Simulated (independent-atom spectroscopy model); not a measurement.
Simulated ion backscattering from a thin film (Rutherford cross sections with L'Ecuyer screening, mean atomic weights, no energy loss or resonances); ideal resolution, and atoms about as light as the ion give no peak. Conditions: 2 MeV ⁴He ions, scattering angle 170°.

Q: Which composition gives this spectrum?

```
energy (keV)  relative intensity
         427                 1.0
        1810               100.0
        1834                43.1
```

In this model the signal per atom, relative to the largest, is 0.00347 for the peak at 427, 0.773 for the peak at 1810, 1.00 for the peak at 1834.

A. Tb₃B₇W
B. Tb₂B₅W
C. Tb₂B₇W
D. TbB₄W

A: A. Assignments: 427 B, 1810 Tb, 1834 W. Intensity over signal per atom gives B 1.0/0.00347 ≈ 300, Tb 100.0/0.773 ≈ 130, W 43.1/1.00 ≈ 43, in the ratio 7 : 3 : 1.
